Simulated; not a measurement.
**BiTe5 and its competing phases**

Level of theory: DFT PBE, scalar-relativistic, plane waves, PAW. Settings: cutoff 420 eV, Γ-centred meshes spaced at most about 0.3 Å⁻¹, and about 0.25 Å⁻¹ or finer for metals (2π included), Gaussian smearing. No spin polarisation.

Formation energies are uncorrected and refer to the elements' standard structures at the same level.

All energies are static (0 K, no zero-point motion). Weakly bound directions are ill-defined at this level, which has no dispersion term (Bi2Te3 R-3m). Spin–orbit coupling, which can matter for Bi and Te, is left out. In BiTe5 P-62m an odd number of electrons in the primitive cell allows no gap without spin; a larger cell or a magnetic state could open one. The reference form of Te is held partly by dispersion forces, which this level lacks.

The competitors are the elements and 6 reference phases of this chemical system (from databases or known types: Bi2Te, Bi2Te3, Bi4Te3, Bi8Te9, BiTe, BiTe3), relaxed at the same level; other known phases may be missing.

The candidate was reached from: Mg5Sn type (P-62m).

```cif
data_structure
_symmetry_space_group_name_H-M 'P-62m'
_symmetry_Int_Tables_number 189
_cell_length_a 7.0269
_cell_length_b 7.0269
_cell_length_c 4.4684
_cell_angle_alpha 90.000
_cell_angle_beta 90.000
_cell_angle_gamma 120.000
_cell_volume 191.08
loop_
_atom_site_label
_atom_site_type_symbol
_atom_site_symmetry_multiplicity
_atom_site_Wyckoff_symbol
_atom_site_fract_x
_atom_site_fract_y
_atom_site_fract_z
_atom_site_occupancy
Bi1 Bi 1 b 0.00000 0.00000 0.50000 1
Te1 Te 3 f 0.00000 0.33519 0.00000 1
Te2 Te 2 d 0.66667 0.33333 0.50000 1
```

Question: Where does it stand against these competitors?

Answer: Not stable. Its formation energy is 0.126 eV/atom. The lowest competing mixture at this composition is this:

```
 phase     space group   source  share of atoms  ΔE_f (eV/atom)
    Te               -  element          0.5833           0.000
Bi2Te3  R-3m (No. 166)      COD          0.4167          -0.241
```

The mixture lies at -0.100 eV/atom, and the candidate lies 0.23 eV/atom above it. The candidate matches no cell in the subsets of the Crystallography Open Database and the Materials Project at hand. The margin is far too high for a likely synthesis.
